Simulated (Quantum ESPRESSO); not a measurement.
Band energies of GaP at +0.5 % isotropic strain

```
CELL_PARAMETERS angstrom
      3.85397     0.00000     0.00000
     -1.92698     3.33763     0.00000
      0.00000     0.00000     6.34843
ATOMIC_POSITIONS crystal
  P  0.66667 0.33333 0.87396
  P  0.33333 0.66667 0.37396
  Ga 0.66667 0.33333 0.50004
  Ga 0.33333 0.66667 0.00004
```

PBE (stringent potentials; pw.x of Quantum ESPRESSO, ONCV potentials, no spin-orbit coupling); path ΓMKΓALHA,LM,KH; energies in eV from the valence-band maximum.

```
k (1/Å)  point  band 22  band 23  band 24  band 25  band 26  band 27  band 28  band 29
-------  -----  -------  -------  -------  -------  -------  -------  -------  -------
0.00         Γ    -1.23    -1.23    -0.18     0.00     0.00     1.34     1.76     3.66
0.35              -3.23    -2.22    -1.82    -0.66    -0.42     2.19     2.88     4.17
0.71              -4.82    -4.32    -2.56    -1.91    -1.05     1.67     2.95     3.97
0.94         M    -5.64    -4.15    -2.72    -2.44    -1.19     1.54     2.85     3.81
1.16              -5.65    -4.14    -3.28    -2.51    -1.89     2.67     3.06     3.78
1.48         K    -6.09    -4.63    -3.09    -3.09    -2.83     2.25     4.94     4.94
1.92              -4.30    -4.10    -3.33    -1.71    -1.57     3.25     3.57     4.08
2.25              -2.97    -2.11    -1.74    -0.56    -0.48     2.66     2.78     3.52
2.57         Γ    -1.23    -1.23    -0.18     0.00     0.00     1.34     1.76     3.66
3.07         A    -4.00    -0.69    -0.69    -0.69    -0.69     2.11     2.11     4.42
3.38              -4.19    -2.03    -2.03    -1.14    -1.14     2.83     2.83     4.44
3.80              -6.14    -2.28    -2.28    -1.96    -1.96     1.85     1.85     3.40
4.01         L    -6.66    -2.15    -2.15    -2.08    -2.08     1.69     1.69     3.05
4.12              -6.65    -2.46    -2.46    -1.96    -1.96     1.87     1.87     3.20
4.55         H    -6.65    -3.91    -3.91    -1.72    -1.72     2.47     2.47     4.83
4.82              -6.25    -3.36    -3.36    -1.93    -1.93     2.64     2.64     4.94
5.09              -5.06    -2.35    -2.35    -2.15    -2.15     3.16     3.16     4.38
5.46              -4.03    -1.33    -1.33    -0.88    -0.88     2.70     2.70     4.17
5.64         A    -4.00    -0.69    -0.69    -0.69    -0.69     2.11     2.11     4.42
5.64         L    -6.66    -2.15    -2.15    -2.08    -2.08     1.69     1.69     3.05
6.03              -5.72    -4.03    -2.69    -2.33    -1.25     1.57     2.54     3.95
6.13         M    -5.64    -4.15    -2.72    -2.44    -1.19     1.54     2.85     3.81
6.13         K    -6.09    -4.63    -3.09    -3.09    -2.83     2.25     4.94     4.94
6.23              -6.16    -4.60    -2.96    -2.96    -2.90     2.38     4.66     4.66
6.63         H    -6.65    -3.91    -3.91    -1.72    -1.72     2.47     2.47     4.83
```

The PBE gap is direct, 1.34 eV at Γ.

Spin-orbit splittings are left out.

Geometry strained from the cell relaxed with PBEsol, atoms relaxed again.

This is not the ordinary phase of the substance; no match was found in the copy of COD used, and its stability was not checked.
